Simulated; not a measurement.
This TiMoC₂ structure is the end of a relaxation. The cell was found from a structure generator's guess, not taken from experiment.

Theory: DFT PBE, scalar-relativistic, plane waves, PAW. Cutoff 420 eV, Γ-centred mesh, Gaussian smearing, no spin polarisation.

```yaml
crystal:
  lattice:
    - [3.03695, 0.00000, 0.00000]
    - [-1.51847, 2.63007, 0.00000]
    - [0.00000, 0.00000, 5.36611]
  atoms:
    - { symbol: Ti, position: [0.00000, 0.00000, 0.50000] }
    - { symbol: Mo, position: [0.00000, 0.00000, 0.00000] }
    - { symbol: C, position: [0.33333, 0.66667, 0.25078] }
    - { symbol: C, position: [0.66667, 0.33333, 0.74922] }
```

Energies over the elements count from the elements' standard structures at the same level, with no fitted energy shifts.

(1) Find its symmetry and describe it.

(2) How far does it lie from the elements in energy?

(3) Is it a metal?

Results:

(1) P-3m1 (No. 164). Conventional cell: a = 3.037 Å, c = 5.366 Å. Around Ti lie 6 C at 2.21 Å and 2 Mo at 2.68 Å; Mo is surrounded by 6 C at 2.21 Å and 2 Ti at 2.68 Å; C has 3 Ti at 2.21 Å and 3 Mo at 2.21 Å.

(2) −0.15 eV/atom.

(3) Yes, bands cross the Fermi level on the 18×18×10 mesh.

The last run used an 18×18×10 mesh (in the run's order of axes) for its 4-atom cell and Gaussian smearing of 0.10 eV. The reference form of C is held partly by dispersion forces, which this level lacks. A structure relaxed within its symmetry needn't be a true minimum. Another cell of TiMoC2 relaxed alike, in R-3m (a Materials Project cell), lies 284 meV/atom lower, so this cell isn't the stable form at this level.

Wall time of the runs with 4 atoms in the input, where recorded: PBE single point (2 runs), 4.8 to 15 s each; PBE cell relaxation (4 runs), 17 s to 6.1 min each. They ran on one thread of Intel Xeon at 2.5 GHz (Skylake/Cascade Lake). Launch command: `dft run input.yaml --threads 1 --pin off --max-ram 2560MiB --backend cpu --events-out ev --progress --plain --runs-dir out`. Each time covers all that its run computed. The hosts were shared, and the program was a development build.
